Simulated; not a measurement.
Input:

Input:
```yaml
crystal:
  lattice:
    - [5.6609301255, 0.0, 0.0]
    - [0.0, 5.6609301255, 0.0]
    - [0.0, 0.0, 32.0]
  periodic: [true, true, false]
  atoms:
    - { symbol: As, position: [0.0, 0.0, 0.5] }
    - { symbol: As, position: [0.5, 0.5, 0.5] }
    - { symbol: As, position: [0.1530378189, 0.6530378189, 0.5414223725] }
    - { symbol: As, position: [0.8469621811, 0.3469621811, 0.5414223725] }
    - { symbol: As, position: [0.3469621811, 0.1530378189, 0.4585776275] }
    - { symbol: As, position: [0.6530378189, 0.8469621811, 0.4585776275] }
kpoints:
  mp_grid: { grid: [12, 12, 1] }
hamiltonian:
  xc: r2scan
  dispersion: d4
  pseudopotentials: { kind: paw }
scf:
  occupations: { method: gaussian, width: 0.05 }
relax:
  f_tol: 0.002
  max_steps: 80
  cell: { stress_2d_tol: 0.01 }
output:
  eigenvalues: true
```

Output (shortened):

```
Pseudopotential: As, paw, valence charge 15
Functional definition: r2SCAN
Crystal: 6 atoms, lattice volume = 1025.476 Å³
Basis set: ecut = 500 eV, 26121 PW (Γ), exchange–correlation on 180×180×960 points (64 copies of the dense FFT grid, shifted against one another)
Bands: 54, of which v1, the nominal top of the filled ones, is band 45 counted from 1 (44 counted from 0)
Symmetry: 8 space group operations
Space group: P-421m (ITA 113), of the structure as read, at distance tolerance 1.0e-4 Å
k-points: 28 of 144
SCF 1 converged in 7 iterations: F = -29185.635227 eV  dr2 = 7.88e-8
relax step   1: F+E_penalty+E_count = -29185.63522664 eV  Δ(F+E_penalty+E_count) = +0.000e0 eV  max|allowed force component| = 3.274e-2 eV/Å  Δτ_max = 0.0000 Å  P = -0.197 N/m  Ω = 1025.476 Å³  fix = [c, alpha, beta]  reactions: c +0.000 N/m  (7 SCF iters, …
Crystal: 6 atoms, lattice volume = 1022.231 Å³
Basis set: ecut = 500 eV, 26041 PW (Γ), exchange–correlation on 180×180×960 points (64 copies of the dense FFT grid, shifted against one another)
SCF 2 converged in 5 iterations: F = -29185.636337 eV  dr2 = 2.37e-8
relax step   2: F+E_penalty+E_count = -29185.63633669 eV  Δ(F+E_penalty+E_count) = -1.110e-3 eV  max|allowed force component| = 7.458e-3 eV/Å  Δτ_max = 0.0045 Å  P = -0.039 N/m  Ω = 1022.231 Å³  energy of the carried Pulay correction = +5.278e-5 eV  fix = [c, …
Crystal: 6 atoms, lattice volume = 1020.001 Å³
Basis set: ecut = 500 eV, 25881 PW (Γ), exchange–correlation on 180×180×960 points (64 copies of the dense FFT grid, shifted against one another)
SCF 3 converged in 6 iterations: F = -29185.636547 eV  dr2 = 8.71e-10
relax step   3: F+E_penalty+E_count = -29185.63654707 eV  Δ(F+E_penalty+E_count) = -2.104e-4 eV  max|allowed force component| = 2.156e-3 eV/Å  Δτ_max = 0.0036 Å  P = -0.003 N/m  Ω = 1020.001 Å³  energy of the carried Pulay correction = +8.913e-5 eV  fix = [c, …
Crystal: 6 atoms, lattice volume = 1019.463 Å³
Basis set: ecut = 500 eV, 25865 PW (Γ), exchange–correlation on 180×180×960 points (64 copies of the dense FFT grid, shifted against one another)
SCF 4 converged in 6 iterations: F = -29185.636566 eV  dr2 = 8.32e-11
relax step   4: F+E_penalty+E_count = -29185.63656552 eV  Δ(F+E_penalty+E_count) = -1.845e-5 eV  max|allowed force component| = 7.822e-5 eV/Å  Δτ_max = 0.0013 Å  P = +0.000 N/m  Ω = 1019.463 Å³  energy of the carried Pulay correction = +9.792e-5 eV  fix = [c, …
Crystal: 6 atoms, lattice volume = 1019.463 Å³
SCF 5 converged in 6 iterations: F = -29185.636470 eV  dr2 = 1.17e-13
relax step   5: F+E_penalty+E_count = -29185.63647008 eV  Δ(F+E_penalty+E_count) = +9.544e-5 eV  max|allowed force component| = 7.649e-5 eV/Å  Δτ_max = 0.0000 Å  P = +0.000 N/m  Ω = 1019.463 Å³  fix = [c, alpha, beta]  reactions: c +0.000 N/m  stress off …
SCF converged after 6 iterations
Stability not checked: this state was not tested for a lower state beside it, because too few of the mixer's solves of this state at the end of the SCF gave a …
Free energy (F): -29185.636470 eV
Harris-Foulkes:  -29185.636470 eV  (|F-HF|=1.56e-10)
Internal energy: -29185.633010 eV  (E = F + TS)
E sigma→0 (E₀):  -29185.634740 eV
Entropy (-TS):   -0.003460 eV (-0.577 meV/atom)
Fermi energy:    -4.208224 eV
--- Per-component energies (eV) ---
  E_band       = -2831.738278
  E_kinetic    = 611.123264
  E_local      = -165430.502884  (includes V_loc(G=0)·N_el)
  E_nonlocal   = -4021.617390
  E_hartree    = 82578.508894
  E_xc         = -441.306402
  E_vxc        = -503.098251  (∫ρ·V_xc dr)
  E_paw        = -11082.103846  (= ΣΔE_a)
  E_vpaw       = 1327.179061  (= ΣTr[D̂ρ^β])
  E_aug_tail   = -0.000037  (compensation charges beyond the density's cutoff)
  E_vtau       = 28.160190  (kinetic-family band-sum trace: ∫τ·v_τ [+ j·A + Jᵃ·Aᵃ] dr)
  E_ewald      = 68609.435319
  E_disp       = -0.425480  (pairwise vdW)
  E_core_change = -8.744447  (= ΣΔE_core)
  E_smearing   = -0.003460  (= −TS)
  E_closure    =  0.000000  (closes the sum)
  Σ components = -29185.636470   (vs F -29185.636470, Δ=0.00e0)
--- Forces (eV/Å), atoms counted from 1 ---
  atom   1  As     0.00000000     0.00000000     0.00000000
  atom   2  As     0.00000000     0.00000000     0.00000000
  atom   3  As     0.00007649     0.00007649    -0.00000384
  atom   4  As    -0.00007649    -0.00007649    -0.00000384
  atom   5  As    -0.00007649     0.00007649     0.00000384
  atom   6  As     0.00007649    -0.00007649     0.00000384
  max |Σ_I F_I| component: 1.39e-17 eV/Å
--- 2D stress c σ (N/m, compression-positive) ---
        0.000006       0.000000       0.000000
        0.000000       0.000006       0.000000
        0.000000       0.000000       0.000000
  P = ½ c Tr σ = 0.0000 N/m
--- Band table (eV; the first three rows and the last of 28) ---
  k-point 0: bands = ["-41.9770", "-41.9719", "-41.9607", "-41.9607", "-41.9604", "-41.9581", "-41.9565", "-41.9565", "-41.9383", "-41.9372", "-41.5686", "-41.5651", "-41.5360", "-41.5360", "-41.5054", "-41.4962", "-41.4902", "-41.4902", "-41.4216", …
  k-point 1: bands = ["-41.9769", "-41.9720", "-41.9608", "-41.9606", "-41.9602", "-41.9582", "-41.9566", "-41.9565", "-41.9383", "-41.9372", "-41.5685", "-41.5651", "-41.5361", "-41.5361", "-41.5052", "-41.4962", "-41.4903", "-41.4902", "-41.4216", …
  k-point 2: bands = ["-41.9767", "-41.9724", "-41.9609", "-41.9604", "-41.9597", "-41.9584", "-41.9568", "-41.9566", "-41.9382", "-41.9372", "-41.5681", "-41.5652", "-41.5364", "-41.5363", "-41.5045", "-41.4964", "-41.4905", "-41.4903", "-41.4216", …
  k-point 27: bands = ["-41.9744", "-41.9744", "-41.9598", "-41.9598", "-41.9593", "-41.9593", "-41.9575", "-41.9575", "-41.9377", "-41.9377", "-41.5650", "-41.5650", "-41.5388", "-41.5388", "-41.4976", "-41.4976", "-41.4928", "-41.4928", "-41.4206", …
  ° read free of the cell's end (the report's vacuum.weakly_bound_levels)
--- Relaxed structure (4 steps of the walk, 4 accepted, 1 SCFs on fresh bases) ---
  F+E_penalty+E_count = -29185.63647008 eV   max|allowed force component| = 7.649e-5 eV/Å   (the final SCF, on the basis selected at the relaxed cell)
  cell:  # Å, volume = 1019.4633 Å³
    - [5.6443093526018515, 0.0, 0.0]
    - [0.0, 5.6443093526018515, -1.739528006641795e-129]
    - [0.0, -9.83317140089604e-129, 32.0]
  atoms:
    - { symbol: As, position: [0.0, 0.0, 0.5] }
    - { symbol: As, position: [0.5, 0.5, 0.5] }
    - { symbol: As, position: [0.15350851893055062, 0.6535085189305504, 0.5414216756477105] }
    - { symbol: As, position: [0.8464914810694494, 0.3464914810694494, 0.5414216756477105] }
    - { symbol: As, position: [0.3464914810694494, 0.15350851893055062, 0.4585783243522895] }
    - { symbol: As, position: [0.6535085189305504, 0.8464914810694494, 0.4585783243522895] }
```

Cost: around 22 core-minutes (rough) on shared cores.

Space group P-42_1m. The layer was typed in or built on a layer type; whether it exists free-standing was not checked. Symmetry was held in the r²SCAN+D4 relaxation; whether a distortion lowers the energy is not shown. Scalar-relativistic: spin–orbit coupling is off unless named, which matters more the heavier the elements.

Potentials: the later of the program's two PAW sets.

The program is a plane-wave DFT code.
